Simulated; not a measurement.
Relaxed-ion elastic tensor of BePt (nearly CsCl type, P4/mmm) in GPa (Voigt order), DFT-PBEsol with PAW potentials; density 15.09 g/cm³, 11.23 Å³ per atom.

```tsv
	1	2	3	4	5	6
1	442	99.3	190	0.0	0.0	0.0
2	99.3	442	190	0.0	0.0	0.0
3	190	190	256	0.0	0.0	0.0
4	0.0	0.0	0.0	96.4	0.0	0.0
5	0.0	0.0	0.0	0.0	96.4	0.0
6	0.0	0.0	0.0	0.0	0.0	89.1
```

Problem. Is the crystal mechanically stable?

Solution. Yes: the smallest eigenvalue of C is 89.1 GPa.

Problem. Work out the Voigt, Reuss and Hill averages.

Solution. K_V = 233, K_R = 226, K_H = 230; G_V = 100, G_R = 84.8, G_H = 92.6 GPa.

Problem. Give Young's modulus, Poisson's ratio, Pugh's ratio and the universal anisotropy index.

Solution. E = 9KG/(3K + G) = 245 GPa; ν = 0.32; K/G = 2.48 (ductile by the Pugh limit of 1.75); A_U = 5G_V/G_R + K_V/K_R − 6 = 0.95.

Problem. Estimate the sound speeds and the Debye temperature.

Solution. v_l = √((K + 4G/3)/ρ) = 4840 m/s, v_t = √(G/ρ) = 2480 m/s, mean 2770 m/s; Θ = (h/k)(3n/4πV)^(1/3) v_m = 369 K.

Problem. Solve the Christoffel equation for the three sound speeds along x, y, z.

Solution. Eigenvalues of C_ijkl n_j n_l equal ρv². In km/s, slowest first: x 2.43, 2.53, 5.41; y 2.43, 2.53, 5.41; z 2.53, 2.53, 4.12.

Problem. How much does each axis shrink under pressure?

Solution. Linear compressibilities β_i = Σ_j S_ij (j = 1 to 3): x 0.99, y 0.99, z 2.4 per TPa.

The cell is a constructed one: a structure type filled with these elements; neither database checked (COD, Materials Project) lists it. Whether it is the stable phase at ambient conditions was not checked. The cell lies within 0.15 Å of space group Pm-3m (CsCl type), but its tetragonal distortion is real at this level: a = 2.77 Å and c = 2.92 Å at nearly zero stress, with C₃₃ far below C₁₁. The cell was relaxed with PBEsol under the symmetry of its start; of distortions, only those at the zone centre were tested. No spin polarisation was allowed. As this level gives no gap, shear constants depend on the k-mesh and smearing (Fermi–Dirac, 0.1 eV here). On the denser mesh and wider smearing of the elastic run this cell carries a stress of 0.4 GPa. Scalar-relativistic: spin–orbit coupling is off unless named, which matters more the heavier the elements.

Potentials: the earlier of the program's two PAW sets. The files were generated under PBE; for other functionals the program regenerates the frozen cores, and for LDA and PBEsol the local potential too.
